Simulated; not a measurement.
Question: H in space group P6_3/mmc (No. 194; H on 4f) is relaxed with PBE+D3(BJ) (plane waves, PAW). What lattice parameters of the conventional cell result?

Answer: a = 3.422 Å, c = 5.036 Å.

Question: Give the free coordinates with the occupied sites.

Answer: In one choice of origin and axes:

```tsv
atom	site	symmetry	x	y	z
H	4f	3m.	0.3333	0.6667	0.1755
```

Question: Is it a metal or does it have a gap at this level?

Answer: A gap of 8.64 eV, indirect.

Symmetry was held in the PBE+D3(BJ) relaxation. The substance is a gas or liquid at ambient conditions; this is its low-temperature solid.

Potentials: the later of the program's two PAW sets.
